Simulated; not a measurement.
## A decomposition energy, worked out: TaF3

Computed with DFT PBE, scalar-relativistic, plane waves, PAW. All cells share a 420 eV cutoff and Γ-centred k meshes spaced at most about 0.3 Å⁻¹ (about 0.25 or finer for metals, 2π included). No spin polarisation.

The zero of energy is the elements' standard structures at the same level (F₂ as a molecule); no fitted shifts are applied.

All energies are static (0 K, no zero-point motion). No dispersion correction is applied, so the spacing and binding between layers, chains or molecules are poorly described (TaF3 Cm, TaF5 C2/m). These runs have no spin–orbit coupling, which can matter for Ta.

A trial structure of TaF3 (reached from: a relaxed cell, shaken at random and relaxed again; relaxed: space group Cm (No. 8), a = 19.741 Å, b = 2.916 Å, c = 4.117 Å, β = 95.8°) has a formation energy of -2.556 eV/atom. At its composition the lowest mixture among the elements and 2 reference phases computed alike (others may be missing) consists of these:

| phase | source | ΔE_f (eV/atom) |
| --- | --- | --- |
| Ta (solid) | element | -0.001 |
| TaF5 (C2/m) | Materials Project | -3.235 |

The lowest database cell of Ta (-0.001) lies slightly below the reference, hence the non-zero entry.

Q: Write the balanced decomposition and find its energy per atom, per formula unit and per mole of formula units.

A: Balancing Ta and F gives 5 TaF3 → 2 Ta + 3 TaF5. The left side holds 20 atoms, and the products take 2/20 (Ta) and 18/20 (TaF5) of them. The mixture therefore lies at 2/20 × (-0.001) + 18/20 × (-3.235) = -2.912 eV/atom. The reaction energy is -2.912 − (-2.556) = -0.356 eV/atom. Times 4 atoms that is -1.424 eV per TaF3, and times 96.485 it is -137 kJ per mole of TaF3. Decomposition is downhill, so the trial structure is unstable against this mixture.
